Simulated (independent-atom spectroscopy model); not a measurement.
## Ion backscattering of LaYMg₄

Material: LaYMg₄, density 3.318 g/cm³ (from a DFT-relaxed cell). Simulated ion backscattering from a thin film (Rutherford cross sections with L'Ecuyer screening, mean atomic weights, no energy loss or resonances); ideal resolution, and atoms about as light as the ion give no peak.

Input settings:

```yaml
task: "rbs"
elements: ["La", "Y", "Mg"]
counts: [1, 1, 4]
density: 3.318   # g/cm^3
ion: "H"
ion_energy: 0.2   # MeV
scattering_angle: 170   # deg
```

Conditions: 0.2 MeV ¹H ions, scattering angle 170°.

```
energy (keV)  assignment  relative intensity  kinematic factor  cross section (b/sr)
       169.6          Mg                18.6            0.8482                  4.69
       191.2           Y                47.9            0.9560                  48.4
       194.3          La               100.0            0.9716                   101
```

Q: How do the shares of the listed intensity compare with the atomic fractions?

A: La: 60.1 % of the intensity, 16.7 % of the atoms; Y: 28.8 % of the intensity, 16.7 % of the atoms; Mg: 11.1 % of the intensity, 66.7 % of the atoms. The Rutherford cross section grows roughly as Z².
